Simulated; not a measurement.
A starting guess for CdSnN2:

```
CELL_PARAMETERS angstrom
      1.65213     0.95386     5.47053
     -1.65213     0.95386     5.47053
      0.00000    -1.90772     5.47053
ATOMIC_POSITIONS crystal
  Cd 0.00000 0.00000 0.00000
  Sn 0.50000 0.50000 0.50000
  N  0.75853 0.75853 0.75853
  N  0.24147 0.24147 0.24147
```

Problem. What pressure and largest force component does r²SCAN in a plane-wave PAW code find here?

Solution. -3.8 GPa and 0.76 eV/Å.

Problem. Cell and atoms are relaxed under the start's symmetry. What changes?

Solution. The volume shrinks by 1.6 % and the energy changes by -17 meV/atom; space group R-3m. Structure at the end of this first relaxation, on a coarse k-mesh:
```
CELL_PARAMETERS angstrom
      1.62762     0.93971     5.54555
     -1.62762     0.93971     5.54555
      0.00000    -1.87942     5.54555
ATOMIC_POSITIONS crystal
  Cd 0.00000 0.00000 0.00000
  Sn 0.50000 0.50000 0.50000
  N  0.76178 0.76178 0.76178
  N  0.23822 0.23822 0.23822
```

The start of the workflow was typed in or built on a structure type; neither database checked (COD, Materials Project) lists it. Its standing as an ambient phase is unchecked. The cell was relaxed with r²SCAN under the symmetry of its start; its stability against distortions is not shown here. Its formation energy is positive at this level, so the cell may be metastable or incomplete. Scalar-relativistic: spin–orbit coupling is off unless named, which matters more the heavier the elements.

Potentials: the later of the program's two PAW sets.
